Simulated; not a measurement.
**How the vibrations of Ir change with volume**

Theory: DFT PBEsol, scalar-relativistic, plane waves, PAW. Settings: 420 eV plane-wave cutoff, Γ-centred 18×18×10 mesh, Fermi-Dirac smearing of 0.15 eV. No spin polarisation. Phonons by linear response, acoustic sum rule imposed.

The cell, relaxed at this level:
```yaml
crystal:
  lattice:
    - [2.72132, 0.00000, 0.00000]
    - [-1.36066, 2.35673, 0.00000]
    - [0.00000, 0.00000, 4.41002]
  atoms:
    - { symbol: Ir, position: [0.66667, 0.33333, 0.75000] }
    - { symbol: Ir, position: [0.33333, 0.66667, 0.25000] }
```

In a metal, frequencies depend on the k mesh and the smearing, soft modes most. Spin–orbit coupling is left out, which can shift energies with elements as heavy as these.

Cells at 0.98 and 1.02 times the equilibrium volume were relaxed in shape and atoms as far as symmetry leaves them free; γ = −d ln ν / d ln V, modes matched by rank.

(1) Give the optical frequencies at Γ (cm⁻¹) at the three volumes and the mode Grüneisen parameters.

(2) What pressures hold the two strained cells, and what bulk modulus follows?

## Answers

(1)
| 0.98 V | V | 1.02 V | γ | degeneracy |
| --- | --- | --- | --- | --- |
| 126 | 122 | 117 | 1.90 | 2 |
| 213 | 201 | 190 | 2.87 | 1 |

(2) 8.04 GPa at 0.98 V and -7.13 GPa at 1.02 V, so B = −dP/d ln V ≈ 379 GPa.

This form isn't the element's structure at ambient conditions.

Cost: 6 runs of about 4.6 core-minutes in all, on Intel Xeon Platinum 8488C (Sapphire Rapids) (shared hosts).